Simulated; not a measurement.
Na2Te (anti-fluorite, space group No. 225) under volume change, the unnamed program at the PBE level (PAW), scaled uniformly.

| V (Å³/atom) | E − E(relaxed) (meV/atom) | P (GPa) | gap on the k-mesh (eV) |
|---|---|---|---|
| 29.884 | 18.8 | 2.21 | 2.29 |
| 30.869 | 7.9 | 1.35 | 2.20 |
| 31.854 | 1.9 | 0.62 | 2.11 |
| 32.839 | 0.0 | 0.00 | 2.03 |
| 33.824 | … | … | … |
| 34.810 | 6.4 | -0.98 | 1.89 |
| 35.795 | … | … | … |

Question: Some entries are withheld; supply them.

Answer: 
- 35.795, E − E(relaxed) (meV/atom): 13.6
- 35.795, P (GPa): -1.37
- 35.795, gap on the k-mesh (eV): 1.82
- 33.824, E − E(relaxed) (meV/atom): 1.7
- 33.824, P (GPa): -0.53
- 33.824, gap on the k-mesh (eV): 1.96

Question: What does a third-order Birch–Murnaghan fit give for V₀, B₀ and B′?

Answer: V₀ = 32.84 Å³/atom, B₀ = 19.1 GPa, B′ = 4.3.

Question: How does the gap respond to pressure near equilibrium?

Answer: dE_g/d ln V ≈ -2.6 eV, so dE_g/dP = −(dE_g/d ln V)/B₀ ≈ 140 meV/GPa (for the gap sampled on this mesh).

Space group Fm-3m (anti-fluorite). The workflow started from an entry of the Crystallography Open Database (COD). Its standing as an ambient phase is unchecked. The cell was relaxed with PBE under the symmetry of its start; whether a distortion lowers the energy is not shown. Spin–orbit coupling is left out wherever it is not named.

Potentials: the later of the program's two PAW sets.
